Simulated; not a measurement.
# RaAl₃, relaxed from a TiAl3-type start to space group Fm-3m (read at 0.02 Å)

Computed with an electronic-structure code (plane waves, PAW, 600 eV cutoff): PBEsol, scalar-relativistic, no spin polarisation, 8×8×8 k-mesh, Gaussian smearing of 0.05 eV. The datasets are the program's generated set soft_2.

```
CELL_PARAMETERS angstrom
-2.60648 2.60648 3.68292
2.60648 -2.60648 3.68292
2.60648 2.60648 -3.68292
ATOMIC_POSITIONS crystal
Ra 0.00000 0.00000 0.00000
Al 0.50000 0.50000 0.00000
Al 0.75000 0.25000 0.50000
Al 0.25000 0.75000 0.50000
```

The start was a prototype's sites filled with these elements, not a measured cell.

Q: Which orbitals carry the states at the Fermi level, and how many states are there?

A: Within 0.1 eV of it: Al 3p 76 %, Al 3s 21 % (shares among the projected shells). The density of states at the Fermi level is about 2.2 states/eV per cell, averaged over 0.3 eV.

Density of states (tetrahedra, averaged over 0.3 eV; states/eV per cell of 4 atoms; energy in eV from the Fermi level; projections on Löwdin-orthogonalised atomic orbitals, summed over sites):

| E | total | Al 3p | Al 3s | Ra 6p | Ra 7s | Ra 6s |
| --- | --- | --- | --- | --- | --- | --- |
| -6.70 | 0.45 | 0.09 | 0.19 | 0.04 | 0.11 | 0.01 |
| -6.40 | 0.59 | 0.14 | 0.25 | 0.06 | 0.12 | 0.02 |
| -6.10 | 0.78 | 0.22 | 0.34 | 0.07 | 0.13 | 0.02 |
| -5.80 | 1.12 | 0.35 | 0.50 | 0.09 | 0.15 | 0.03 |
| -5.50 | 1.43 | 0.50 | 0.67 | 0.10 | 0.12 | 0.03 |
| -5.20 | 1.54 | 0.52 | 0.79 | 0.13 | 0.05 | 0.02 |
| -4.90 | 1.02 | 0.30 | 0.56 | 0.12 | 0.02 | 0.01 |
| -4.60 | 2.23 | 0.57 | 1.39 | 0.15 | 0.05 | 0.01 |
| -4.30 | 2.23 | 0.52 | 1.48 | 0.14 | 0.01 | 0.00 |
| -4.00 | 2.96 | 0.91 | 1.71 | 0.26 | 0.02 | 0.00 |
| -3.70 | 1.57 | 0.58 | 0.86 | 0.06 | 0.01 | 0.00 |
| -3.40 | 1.11 | 0.46 | 0.58 | 0.03 | 0.01 | 0.00 |
| -3.10 | 0.79 | 0.36 | 0.39 | 0.01 | 0.01 | 0.00 |
| -2.80 | 0.67 | 0.35 | 0.28 | 0.01 | 0.01 | 0.00 |
| -2.50 | 0.71 | 0.46 | 0.19 | 0.01 | 0.02 | 0.01 |
| -2.20 | 0.95 | 0.69 | 0.15 | 0.03 | 0.02 | 0.02 |
| -1.90 | 3.20 | 2.73 | 0.16 | 0.10 | 0.03 | 0.03 |
| -1.60 | 2.86 | 2.52 | 0.07 | 0.11 | 0.01 | 0.01 |
| -1.30 | 2.14 | 1.70 | 0.22 | 0.11 | 0.01 | 0.01 |
| -1.00 | 2.44 | 1.77 | 0.42 | 0.07 | 0.02 | 0.02 |
| -0.70 | 1.94 | 1.37 | 0.35 | 0.04 | 0.01 | 0.01 |
| -0.40 | 1.01 | 0.71 | 0.19 | 0.02 | 0.00 | 0.00 |
| -0.10 | 2.28 | 1.56 | 0.45 | 0.04 | 0.01 | 0.01 |
| 0.20 | 1.87 | 1.29 | 0.33 | 0.03 | 0.01 | 0.01 |
| 0.50 | 1.98 | 1.34 | 0.34 | 0.03 | 0.03 | 0.01 |
| 0.80 | 2.44 | 1.54 | 0.45 | 0.04 | 0.08 | 0.01 |
| 1.10 | 1.81 | 1.07 | 0.39 | 0.02 | 0.06 | 0.01 |
| 1.40 | 2.45 | 1.33 | 0.56 | 0.03 | 0.06 | 0.01 |
| 1.70 | 3.10 | 1.71 | 0.55 | 0.04 | 0.10 | 0.00 |
| 2.00 | 3.30 | 1.92 | 0.44 | 0.05 | 0.08 | 0.00 |
| 2.30 | 3.17 | 1.77 | 0.36 | 0.03 | 0.03 | 0.01 |
| 2.60 | 2.92 | 1.52 | 0.29 | 0.04 | 0.05 | 0.00 |
| 2.90 | 4.62 | 2.62 | 0.34 | 0.07 | 0.12 | 0.00 |
| 3.20 | 3.22 | 1.76 | 0.23 | 0.04 | 0.04 | 0.00 |
| 3.50 | 1.90 | 1.05 | 0.12 | 0.02 | 0.02 | 0.00 |
| 3.80 | 3.79 | 2.05 | 0.22 | 0.05 | 0.07 | 0.00 |
| 4.10 | 3.01 | 1.64 | 0.19 | 0.03 | 0.05 | 0.00 |

The calculation's cell holds 29 valence electrons, an odd number. Without magnetic order each band takes two, so one stays part-filled and the crystal must be a metal.

Scalar-relativistic only: spin–orbit splittings of the heavy atoms' levels are missing.

Timing: the PBEsol single point behind this (4 atoms in its input) needed 29 s on 4 threads (processor not recorded). The program was a development build.
